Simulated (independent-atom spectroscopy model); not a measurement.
Model calculation of the refractive index n = 1 − δ + i β from Henke atomic scattering factors, independent atoms; the tables cover 30 eV to 30 keV.

The intended calculation: Y₂MgSe₄, density 4.368 g/cm³, photon energy 676.8 eV.

Q: This was typed. What does the program do?

```yaml
formula: Y2MgSe4
density: -4.368   # g/cm3
photon_energy: 676.8   # eV
```

A: It refuses the input: density must be positive. The density has a minus sign. The sound input gives δ = 1.325e-03 and β = 4.443e-04.
